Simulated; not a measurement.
AlRu:
```yaml
crystal:
  lattice:
    - [1.47405, -4.54253, 0.00000]
    - [1.47405, 4.54253, 0.00000]
    - [0.00000, 0.00000, 4.08875]
  atoms:
    - { symbol: Al, position: [0.59290, 0.40710, 0.25000] }
    - { symbol: Ru, position: [0.86333, 0.13667, 0.25000] }
    - { symbol: Al, position: [0.40710, 0.59290, 0.75000] }
    - { symbol: Ru, position: [0.13667, 0.86333, 0.75000] }
```

Relaxed with PBEsol. Special points in fractions of this cell's reciprocal vectors: Γ (0.000, 0.000, 0.000); Y (-0.500, 0.500, 0.000); C0 (-0.276, 0.724, 0.000); Σ0 (0.276, 0.276, 0.000); Z (0.000, 0.000, 0.500); A0 (0.276, 0.276, 0.500); E0 (-0.276, 0.724, 0.500); T (-0.500, 0.500, 0.500); S (0.000, 0.500, 0.000); R (0.000, 0.500, 0.500).

Problem. List the band energies nearest the Fermi level at these points for PBEsol with spin–orbit coupling in a plane-wave PAW code.

Solution. In eV from the Fermi level; about four levels below and three above (degenerate sets whole), none deeper than 8.9 eV; points with the same levels are listed once.

```tsv
k	below	above
Γ	-0.57 -0.57 -0.44 -0.44	0.23 0.23 3.02 3.02
Y	-1.10 -1.10 -0.16 -0.16	0.13 0.13 3.26 3.26
C0	-1.30 -1.30 -0.12 -0.12	1.10 1.10 2.24 2.24
Z	-1.49 -1.49 -1.49 -1.49	0.17 0.17 0.17 0.17
A0	-1.20 -1.20 -1.18 -1.18	0.46 0.46 0.47 0.47
T	-0.55 -0.55 -0.55 -0.55	1.00 1.00 1.00 1.00
S	-0.19 -0.19 -0.06 -0.06	1.25 1.25 2.18 2.18
R	-1.16 -1.16 -1.16 -1.16	0.68 0.68 0.68 0.68
```

Space group Cmcm. The start of the workflow was typed in or built on a structure type; neither database checked (COD, Materials Project) lists it. COD files the formula under space group No. 221. Whether it is the stable phase at ambient conditions was not checked. The PBEsol relaxation kept the symmetry of its start; whether a distortion lowers the energy is not shown. The run is not spin-polarised.

Potentials: the earlier of the program's two PAW sets. The files were generated under PBE; for other functionals the program regenerates the frozen cores, and for LDA and PBEsol the local potential too.
